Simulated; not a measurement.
Input:

Input:
```yaml
crystal:
  lattice:
    - [3.5282619024, 0.0, 0.0]
    - [0.0, 3.5282619024, 0.0]
    - [0.0, 0.0, 9.30466096]
  atoms:
    - { symbol: Hf, position: [0.0, 0.5, 0.7712830854] }
    - { symbol: Hf, position: [0.5, 0.0, 0.2287169146] }
    - { symbol: Si, position: [0.0, 0.0, 0.0] }
    - { symbol: Si, position: [0.5, 0.5, 0.0] }
    - { symbol: Se, position: [0.5, 0.0, 0.6483166129] }
    - { symbol: Se, position: [0.0, 0.5, 0.3516833871] }
kpoints:
  mp_grid: { grid: [12, 12, 5] }
  band_path:
    path:
      - [[0.0, 0.0, 0.0], [0.0, 0.5, 0.0], [0.5, 0.5, 0.0], [0.0, 0.0, 0.0], [0.0, 0.0, 0.5], [0.0, 0.5, 0.5], [0.5, 0.5, 0.5], [0.0, 0.0, 0.5]]  # Γ-X-M-Γ-Z-R-A-Z
      - [[0.0, 0.5, 0.0], [0.0, 0.5, 0.5]]  # X-R
      - [[0.5, 0.5, 0.0], [0.5, 0.5, 0.5]]  # M-A
    npoints: 12
hamiltonian:
  xc: r2scan
  pseudopotentials: { kind: paw }
scf:
  n_extra_bands: 12
  convergence: { dr2_threshold: 0.0000000001 }
  occupations: { method: gaussian, width: 0.05 }
checkpoint: { write: metal.run }
output:
  forces: true
  stress: true
  eigenvalues: true
  cutoff_correction: 700 eV
  dos:
    e_range: [-15.0, 12.0]
    de: 0.05
    nscf_kmesh: { grid: [18, 18, 7] }
    projected: { site_lists: { cell: [Hf, Se, Si] } }
```

Output (shortened):

```
Pseudopotential: Hf, paw, valence charge 26
Pseudopotential: Si, paw, valence charge 4
Pseudopotential: Se, paw, valence charge 16
Functional definition: r2SCAN
Crystal: 6 atoms, lattice volume = 115.830 Å³
Basis set: ecut = 500 eV, 2993 PW (Γ), exchange–correlation on 108×108×288 points (64 copies of the dense FFT grid, shifted against one another)
Bands: 58, of which v1, the nominal top of the filled ones, is band 46 counted from 1 (45 counted from 0)
Symmetry: 16 space group operations
Space group: P4/nmm (ITA 129), of the structure as read, at distance tolerance 4.9e-5 Å
k-points: 84 of 720
SCF iter   1: F=—  HF=-43707.031894 eV  |F-HF|=—  |Δ(HF+E_count)|=         —  Δρ=6.96e-3  dr2=1.01e-1  dr2_τ=8.58e-2  ethr=1.77e-3  ⟨swp⟩=5.7  Hψ=16795  notcnv=0  defer=58
preconditioner: auto → Resta (q_TF=auto, 2.626 Å⁻¹)
SCF iter   2: F=—  HF=-43707.111586 eV  |F-HF|=—  |Δ(HF+E_count)|=   7.97e-2  Δρ=3.67e-3  dr2=1.71e-2  dr2_τ=2.03e-3  ethr=1.10e-4  ⟨swp⟩=2.2  Hψ=10072  notcnv=0  defer=448
SCF iter   3: F=—  HF=-43707.110716 eV  |F-HF|=—  |Δ(HF+E_count)|=   8.70e-4  Δρ=2.37e-3  dr2=4.83e-3  dr2_τ=3.56e-4  ethr=1.86e-5  ⟨swp⟩=2.0  Hψ=6763  notcnv=0  defer=448
SCF iter   4: F=—  HF=-43707.112230 eV  |F-HF|=—  |Δ(HF+E_count)|=   1.51e-3  Δρ=8.08e-4  dr2=7.35e-4  dr2_τ=5.43e-5  ethr=5.25e-6  ⟨swp⟩=2.0  Hψ=6723  notcnv=0  defer=448
SCF iter   5: F=—  HF=-43707.112392 eV  |F-HF|=—  |Δ(HF+E_count)|=   1.62e-4  Δρ=2.03e-4  dr2=3.59e-5  dr2_τ=1.28e-6  ethr=7.98e-7  ⟨swp⟩=2.0  Hψ=6779  notcnv=0  defer=448
SCF iter   6: F=—  HF=-43707.112408 eV  |F-HF|=—  |Δ(HF+E_count)|=   1.55e-5  Δρ=5.32e-5  dr2=4.67e-6  dr2_τ=2.09e-7  ethr=3.90e-8  ⟨swp⟩=2.3  Hψ=7974  notcnv=0  defer=448
SCF iter   7: F=—  HF=-43707.112410 eV  |F-HF|=—  |Δ(HF+E_count)|=   2.30e-6  Δρ=2.09e-5  dr2=5.69e-7  dr2_τ=1.39e-8  ethr=5.07e-9  ⟨swp⟩=2.0  Hψ=8127  notcnv=0  defer=448
SCF iter   8: F=—  HF=-43707.112410 eV  |F-HF|=—  |Δ(HF+E_count)|=   3.63e-7  Δρ=6.99e-6  dr2=8.91e-8  dr2_τ=3.28e-9  ethr=6.18e-10  ⟨swp⟩=2.0  Hψ=7028  notcnv=0  defer=448
SCF iter  11: F=-43707.112410 eV  HF=-43707.112410 eV  |F-HF|=2.91e-11  |Δ(HF+E_count)|=  1.02e-10  Δρ=6.33e-8  dr2=3.94e-12  dr2_τ=7.02e-13  ethr=1.00e-12  ⟨swp⟩=9.7  Hψ=20808  notcnv=0
the last iteration of the SCF fills more bands at one k-point than at another …
SCF 1 converged in 11 iterations: F = -43707.112410 eV  dr2 = 3.94e-12
NSCF: frozen V_eff on 111 k-points
NSCF: frozen V_eff on 220 k-points
SCF converged after 11 iterations
Free energy (F): -43707.112410 eV
Harris-Foulkes:  -43707.112410 eV  (|F-HF|=2.91e-11)
Internal energy: -43707.112149 eV  (E = F + TS)
E sigma→0 (E₀):  -43707.112279 eV
Entropy (-TS):   -0.000262 eV (-0.044 meV/atom)
Estimated correction to a cutoff of 700 eV: -0.003389 eV
Fermi energy:    14.211252 eV
--- Per-component energies (eV) ---
  E_band       = -832.952847
  E_kinetic    = 1170.396516
  E_local      = -17572.549132  (includes V_loc(G=0)·N_el)
  E_nonlocal   = -3639.936304
  E_hartree    = 8404.744019
  E_xc         = -869.953241
  E_vxc        = -902.337893  (∫ρ·V_xc dr)
  E_paw        = -18789.879515  (= ΣΔE_a)
  E_vpaw       = 3259.068960  (= ΣTr[D̂ρ^β])
  E_aug_tail   = -0.000415  (compensation charges beyond the density's cutoff)
  E_vtau       = 42.917286  (kinetic-family band-sum trace: ∫τ·v_τ [+ j·A + Jᵃ·Aᵃ] dr)
  E_ewald      = -12406.894712
  E_core_change = -3.039363  (= ΣΔE_core)
  E_smearing   = -0.000262  (= −TS)
  E_closure    =  0.000000  (closes the sum)
  Σ components = -43707.112410   (vs F -43707.112410, Δ=0.00e0)
  [band-id]    e_kinetic+e_local+e_nonlocal+2·e_hartree+e_vxc+e_vpaw+e_augmentation_tail+e_vtau = -832.952945   (vs E_band -832.952847, Δ=-9.80e-5)
--- Forces (eV/Å), atoms counted from 1 ---
  atom   1  Hf     0.00000000     0.00000000    -0.00004701
  atom   2  Hf     0.00000000     0.00000000     0.00004701
  atom   3  Si     0.00000000     0.00000000     0.00000000
  atom   4  Si     0.00000000     0.00000000     0.00000000
  atom   5  Se     0.00000000     0.00000000    -0.00370957
  atom   6  Se     0.00000000     0.00000000     0.00370957
  max |Σ_I F_I| component: 2.08e-17 eV/Å
--- Stress (GPa, compression-positive) ---
       -0.001728       0.000000       0.000000
        0.000000      -0.001728       0.000000
        0.000000       0.000000       0.013132
  P = ⅓ Tr σ = 0.0032 GPa (0.032 kbar)
--- Band table (eV; the first three rows and the last of 84) ---
  k-point 0: bands = ["-50.1173", "-50.1173", "-34.5832", "-34.5830", "-34.5757", "-34.5756", "-34.5617", "-34.5617", "-34.5612", "-34.5612", "-34.5551", "-34.5550", "-18.2203", "-18.2082", "-18.0536", "-18.0536", "-18.0528", "-18.0528", "-0.8943", "-0.2955", …
  k-point 1: bands = ["-50.1173", "-50.1173", "-34.5832", "-34.5830", "-34.5757", "-34.5756", "-34.5617", "-34.5617", "-34.5612", "-34.5612", "-34.5551", "-34.5550", "-18.2200", "-18.2085", "-18.0536", "-18.0536", "-18.0528", "-18.0528", "-0.8668", "-0.3401", …
  k-point 2: bands = ["-50.1173", "-50.1173", "-34.5832", "-34.5830", "-34.5757", "-34.5756", "-34.5617", "-34.5617", "-34.5612", "-34.5612", "-34.5551", "-34.5550", "-18.2194", "-18.2090", "-18.0536", "-18.0536", "-18.0529", "-18.0529", "-0.8107", "-0.4227", …
  k-point 83: bands = ["-50.1071", "-50.1071", "-34.5840", "-34.5840", "-34.5725", "-34.5725", "-34.5623", "-34.5623", "-34.5616", "-34.5616", "-34.5539", "-34.5539", "-18.2009", "-18.2009", "-18.1988", "-18.1988", "-18.1690", "-18.1690", "0.5626", "0.5626", …
```

Cost: very roughly 2 core-minutes on shared cores.

The first step of the workflow began from a Materials Project structure, measured or hypothetical; the Crystallography Open Database files this formula in space group No. 129, but the cells were not matched. Its standing as an ambient phase is unchecked. The cell was relaxed with r²SCAN under the symmetry of its start; whether a distortion lowers the energy is not shown. The run is not spin-polarised. Scalar-relativistic: spin–orbit coupling is off unless named, which matters more the heavier the elements.

Potentials: the later of the program's two PAW sets.

The program is a plane-wave DFT code.
